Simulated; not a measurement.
GdZn (CsCl type, space group No. 221), r²SCAN (plane waves, PAW), all energies at zero smearing, with the estimated change up to a 700 eV cutoff added, with one set of potentials and settings (totals compare only within such a set). Cell of 2 atoms (1 Gd, 1 Zn): -12672.603 eV.

| element | reference phase | E (eV/atom) |
|---|---|---|
| Gd | P6_3/mmc, 2 atoms in the cell, spin-polarised | -9346.2400 |
| Zn | P6_3/mmc, 2 atoms in the cell | -3325.6729 |

Formation energy per atom, worked out: (-12672.603 − 1×(-9346.2400) − 1×(-3325.6729))/2 = -0.345 eV/atom (-33 kJ per mol of atoms), at 0 K, without zero-point energy or fitted corrections.

Space group Pm-3m (CsCl type). The workflow started from an entry of the Crystallography Open Database (COD). Whether it is the stable phase at ambient conditions was not checked. The r²SCAN relaxation kept the symmetry of its start; its stability against distortions is not shown here. Spin order of the final state: ferromagnetic, chosen from 3 collinear starts compared on coarse meshes (ties went to the first, and starts can fall back to one state), not a proven ground state. The 4f shell is in the valence, and the state reached may lie above the lowest one. Other orbital occupations within this spin state were not tried. No Hubbard U is applied. The references are the lowest solids computed at this level, not always the standard phases. Scalar-relativistic: spin–orbit coupling is off unless named, which matters more the heavier the elements.

Potentials: the later of the program's two PAW sets.
